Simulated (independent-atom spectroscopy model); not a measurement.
# LaSF: calculated X-ray and electron spectroscopy data

Density 5.547 g/cm³ (from a cell in the Crystallography Open Database); formula mass 190 g/mol; mass fractions La 73.1 %, S 16.9 %, F 10.0 %.

**Electron mean free paths.** Calculated: TPP-2M for λ, Dirac partial waves of free atoms for elastic scattering, and the effective attenuation length L = λ(1 − 0.738 ω), ω being the single-scattering albedo. The TPP-2M gap parameter is set to 0, which shortens the paths if the solid is an insulator. Both formulas are extrapolated above 2 keV.

TPP-2M valence count per formula unit: 22; free-electron plasmon energy 23.1 eV.

```
energy (eV)  inelastic λ (nm)  elastic (nm)  transport (nm)  albedo  attenuation length (nm)
        127             0.533         0.309            1.04   0.339                    0.400
        500              1.15         0.639            3.00   0.277                    0.913
        901              1.76         0.881            5.74   0.234                     1.45
       1200              2.18          1.04            8.13   0.212                     1.84
       1400              2.46          1.14            9.85   0.200                     2.10
       5000              6.87          2.53            57.1   0.107                     6.33
       8000              10.2          3.49             116   0.081                     9.58
      10000              12.3          4.07             162   0.071                     11.7
```

**Photoelectron survey.** Peak areas are calculated for a homogeneous solid (computed cross sections, dipole angular factors, TPP-2M paths, tabulated binding energies of the elements, no chemical shifts). The TPP-2M gap parameter is set to 0, which shortens the paths if the solid is an insulator. Listed are full shells bound by more than 14 eV, with kinetic energy above 150 eV and area above 1 % of the strongest (a doublet is listed only if both partners pass the cuts on binding and kinetic energy, and then whole if its stronger partner passes 1 %); Auger lines and the 2s levels of N, O and F are left out, and shallow levels are bands in real solids.

Conditions: photon energy 1486.7 eV, 54.7° between source and analyser.

| binding energy (eV) | assignment | relative intensity |
| --- | --- | --- |
| 16.8 | La 5p3/2 | 3.1 |
| 19.3 | La 5p1/2 | 1.5 |
| 34.3 | La 5s | 1.6 |
| 102.5 | La 4d5/2 | 24.5 |
| 105.3 | La 4d3/2 | 17.0 |
| 162.5 | S 2p3/2 | 6.8 |
| 163.6 | S 2p1/2 | 3.5 |
| 196.0 | La 4p3/2 | 17.5 |
| 205.8 | La 4p1/2 | 8.4 |
| 230.9 | S 2s | 8.6 |
| 274.7 | La 4s | 6.9 |
| 685.4 | F 1s | 18.8 |
| 836.0 | La 3d5/2 | 100.0 |
| 853.0 | La 3d3/2 | 67.9 |
| 1128.0 | La 3p3/2 | 29.9 |
| 1209.0 | La 3p1/2 | 11.6 |

**X-ray optical constants.** With n = 1 − δ + iβ, δ and β are computed by summing Henke factors over the formula unit; they are rough near edges. The attenuation length counts photoabsorption alone, and no critical angle is given where β exceeds 0.3 δ.

| hν (eV) | δ | β | attenuation length (μm) | critical angle (°) |
| --- | --- | --- | --- | --- |
| 392.4 | 3.483e-03 | 1.334e-03 | 0.188 | – |
| 524.9 | 2.066e-03 | 6.486e-04 | 0.290 | – |
| 676.8 | 1.143e-03 | 3.024e-04 | 0.482 | 2.74 |
| 745 | 9.091e-04 | 3.053e-04 | 0.434 | – |
| 1740 | 2.895e-04 | 8.730e-05 | 0.649 | – |
| 6930.3 | 1.988e-05 | 3.318e-06 | 4.29 | 0.361 |
| 8740 | 1.297e-05 | 1.439e-06 | 7.84 | 0.292 |
| 15000 | 4.432e-06 | 1.941e-07 | 33.9 | 0.171 |
| 17400 | 3.285e-06 | 1.111e-07 | 51.0 | 0.147 |

The total electron density is 1.44 per Å³.
